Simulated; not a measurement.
CeTaN3, first-principles data

CeTaN3:
```cif
data_CeN3Ta
_chemical_formula_sum 'Ce1 Ta1 N3'
_space_group_name_H-M_alt 'P 1'
_space_group_IT_number 1
_cell_length_a 4.01637
_cell_length_b 4.01637
_cell_length_c 4.01637
_cell_angle_alpha 90.000
_cell_angle_beta 90.000
_cell_angle_gamma 90.000
loop_
_space_group_symop_operation_xyz
  'x, y, z'
loop_
_atom_site_label
_atom_site_type_symbol
_atom_site_fract_x
_atom_site_fract_y
_atom_site_fract_z
_atom_site_occupancy
Ce1 Ce 0.00000 0.00000 0.00000 1
Ta1 Ta 0.50000 0.50000 0.50000 1
N1 N 0.50000 0.50000 0.00000 1
N2 N 0.50000 0.00000 0.50000 1
N3 N 0.00000 0.50000 0.50000 1
```

Space group Pm-3m (No. 221), cubic perovskite; conventional cell a = b = c = 4.016 Å, α = β = γ = 90.00°.

Method: PBEsol in a plane-wave PAW code. Structure relaxed to zero pressure with the same functional. Other levels are named where they apply.

### Cell and energy

- Volume per atom: 12.96 Å³
- Density: 9.31 g/cm³
- Formation energy from the elements (no fitted shifts): -1.14 eV/atom

### Electronic structure

- Electronic character: metallic (no gap)
- Density of states at the Fermi level: 0.09 states/eV per atom (mean over ±0.08 eV)
- Gap with spin–orbit coupling: none (metallic)

### Magnetism

- Magnetic order: non-magnetic (starting moments vanished)

### Mechanics

* **Bulk modulus (Birch–Murnaghan fit)**: 230 GPa
* **Pressure derivative B′**: 4.1
* **Elastic constants (relaxed ions, GPa)**: C11 = 479, C12 = 105, C44 = 80.9
* **Mechanical stability**: stable (all eigenvalues of C positive)
* **Hill bulk and shear moduli**: 229 and 114 GPa
* **Young's modulus**: 293 GPa
* **Poisson's ratio**: 0.29
* **Debye temperature from the elastic constants**: 495 K

### Phonons

Highest zone-centre frequency: 727 cm⁻¹
Zone-centre stability: unstable, softest mode 291i cm⁻¹

The start of the workflow was typed in or built on a structure type; neither database checked (COD, Materials Project) lists it. Its standing as an ambient phase is unchecked. The cell was relaxed with PBEsol under the symmetry of its start. The workflow began spin-polarised and lost its moments. The 4f shell is in the valence. No Hubbard U is applied. As this level gives no gap, shear constants depend on the k-mesh and smearing (Fermi–Dirac, 0.1 eV here). As this level gives no gap, phonon frequencies hold no LO–TO term and depend on the k-mesh and smearing (Fermi–Dirac, 0.1 eV here). On the denser mesh and wider smearing of the elastic run this cell carries a stress of 0.3 GPa. The references are the lowest solids computed at this level, not always the standard phases (solids in place of the gases). Scalar-relativistic: spin–orbit coupling is off unless named, which matters more the heavier the elements.

Potentials: the later of the program's two PAW sets.
